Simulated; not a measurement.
HfN (anti-NiAs type, N on the Ni sites and Hf on the As sites, P6_3/mmc) at seven volumes, the unnamed program at the LDA level (PAW), shape and atoms relaxed at each. One row is withheld.

| V (Å³/atom) | P (GPa) |
|---|---|
| 10.151 | 34.02 |
| 10.486 | 20.88 |
| 10.821 | 9.63 |
| 11.155 | 0.00 |
| 11.490 | -8.24 |
| 11.825 | ? |
| 12.159 | -21.32 |

Problem. Fit the shown pressures and predict the withheld one.

Solution. Third-order Birch–Murnaghan: P = (3/2)B₀(x^(7/2) − x^(5/2))[1 + (3/4)(B′ − 4)(x − 1)] with x = (V₀/V)^(2/3). Least squares on the six rows gives V₀ = 11.156 Å³/atom, B₀ = 296.2 GPa, B′ = 4.16. At V = 11.825, x = 0.9619 and P = -15.28 GPa. The run itself gave -15.29 GPa.

The first step of the workflow began from a Materials Project structure, measured or hypothetical; the Crystallography Open Database copy checked does not list it. It is not the phase usual at ambient conditions (space group No. 225). The cell was relaxed with LDA under the symmetry of its start; its stability against distortions is not shown here. No spin polarisation was allowed. Scalar-relativistic: spin–orbit coupling is off unless named, which matters more the heavier the elements.

Potentials: the later of the program's two PAW sets.
